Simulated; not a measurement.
BaO2 (MoSi2 or CaC2 type) was relaxed and computed twice (plane waves, PAW), once with HSE06 and once with LDA.

|  | run 1 | run 2 |
|---|---|---|
| cell | a = 3.804 Å, b = 3.804 Å, c = 6.861 Å, α = 90.00°, β = 90.00°, γ = 90.00° | a = b = 3.734 Å, c = 6.640 Å, α = β = γ = 90.00° |
| gap (eV) | 3.72 | 1.93 |
| B₀ by P(V) fit (GPa) | 71.7 | 90.6 |

Task: Which run used which functional?

Result: Run 1 is HSE06, run 2 is LDA.

Standing as an ambient phase not checked: BaO2, MoSi2 or CaC2 type. All cells were relaxed under the symmetry of their starts (and spin orders); stability against distortions was not tested throughout. Spin–orbit coupling is left out wherever it is not named.

Potentials: the later of the program's two PAW sets.

The program is a plane-wave DFT code.
